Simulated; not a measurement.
Al2O3:
Space group R-3c, hexagonal axes (No. 167); a = 4.7733 Å, b = 4.7733 Å, c = 13.0126 Å, α = 90.00°, β = 90.00°, γ = 120.00°

| atom | site | symmetry | x | y | z |
|---|---|---|---|---|---|
| Al | 12c | 3. | 0.0000 | 0.0000 | 0.1479 |
| O | 18e | .2 | 0.3058 | 0.3058 | 0.2500 |
(The calculation used a cell of 10 atoms; values per cell refer to that cell.)

Relaxed with PBEsol.

Give the optical modes at the zone centre with their infrared activity from DFPT, DFT-PBEsol with PAW potentials.

Transverse frequencies, without the LO–TO term; a row sums one degenerate level.

```tsv
ω (cm⁻¹)	degeneracy	IR ((D/Å)²/amu)	activity	symmetry
298	1	0.00	IR-inactive	A2g
364	2	0.00	IR-inactive	Eg
377	2	2.90	IR	Eu
384	1	38.52	IR	A2u
406	1	0.00	IR-inactive	A1g
421	2	0.00	IR-inactive	Eg
426	2	37.94	IR	Eu
434	2	0.00	IR-inactive	Eg
515	1	0.00	IR-inactive	A2g
558	2	81.42	IR	Eu
563	2	0.00	IR-inactive	Eg
569	1	25.67	IR	A2u
590	1	0.00	IR-inactive	A1u
615	2	7.48	IR	Eu
626	1	0.00	IR-inactive	A1g
675	1	0.00	IR-inactive	A1u
731	2	0.00	IR-inactive	Eg
731	1	0.00	IR-inactive	A2g
```

How high does the top mode go among those that the LO–TO term moves?

879 cm⁻¹ for q along x, 879 cm⁻¹ for q along y, 851 cm⁻¹ for q along z.

The cell was relaxed with PBEsol under the symmetry of its start; phonons on a q-mesh show no instability.

Potentials: the earlier of the program's two PAW sets. The files were generated under PBE; for other functionals the program regenerates the frozen cores, and for LDA and PBEsol the local potential too.
